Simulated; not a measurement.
Ga₃Au: reading a single point

```
CELL_PARAMETERS angstrom
4.10144 0.00000 0.00000
0.00000 4.10144 0.00000
0.00000 0.00000 4.10144
ATOMIC_POSITIONS crystal
Ga 0.00000 0.50000 0.50000
Ga 0.50000 0.00000 0.50000
Ga 0.50000 0.50000 0.00000
Au 0.00000 0.00000 0.00000
```

Single point with PBE, no spin polarisation. Cutoff 420 eV, PAW datasets, 8×8×8 Γ-centred k mesh, gaussian filling (width 0.0196 eV).

Q: What happens at the Fermi level?

A: It is a metal, with about 1.7 states/eV a cell as the mean within 0.25 eV of the Fermi level, mostly Ga p (56 %) and Ga s (27 %).

Q: Is the cell too large or too small?

A: The pressure is 5.6 GPa (compression positive), so with the atoms held at these fractions the cell would first expand.

Q: How is the charge shared?

A: Bader charges in e: Ga +0.24, Au -0.72. In the mean Ga gives up most and Au takes most.

Q: Is it stable against the elements?

A: -0.01 eV an atom against the elements' usual phases (free molecules for gases, crystals otherwise, with no correction for O₂ or N₂), too near zero to call. Relaxing would lower it.

Q: Describe some of the short contacts.

A: Ga–Ga at 2.90 Å: least valence density 0.19 e/Å³ and ELF 0.34 there. Ga–Au at 2.90 Å: least valence density 0.23 e/Å³ and ELF 0.28 there. Both are smooth PAW fields, read partly inside the augmentation spheres.

Origin: a known structure type with other elements, at an estimated volume, so it need not be a known compound.

Timing: the run behind this (4 atoms in its input) needed 28 s on one thread (processor not recorded). The program was a development build.
